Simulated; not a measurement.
Consider the following.

AlNi:
```xyz
4
Lattice="1.3249 -4.6399 0.0000 1.3249 4.6399 0.0000 0.0000 0.0000 3.9660" Properties=species:S:1:pos:R:3 pbc="T T T"
Al     1.3249    -1.4333     0.9915
Ni     1.3249    -3.9078     0.9915
Al     1.3249     1.4333     2.9745
Ni     1.3249     3.9078     2.9745
```

This is the PBEsol-relaxed structure.

Problem. All from plane-wave PAW PBEsol, unless another level is named. Predict the density of states at the Fermi level.

Solution. 0.49 states/eV per atom (mean over ±0.08 eV).

Problem. Next, the formation energy from the elements (no fitted shifts)?

Solution. -0.50 eV/atom.

Space group Cmcm. The start of the workflow was typed in or built on a structure type; neither database checked (COD, Materials Project) lists it. It is not the phase usual at ambient conditions (space group No. 221). The PBEsol relaxation kept the symmetry of its start; whether a distortion lowers the energy is not shown. The workflow began spin-polarised and lost its moments. The references are the lowest solids computed at this level, not always the standard phases.

Potentials: the earlier of the program's two PAW sets. The files were generated under PBE; for other functionals the program regenerates the frozen cores, and for LDA and PBEsol the local potential too.
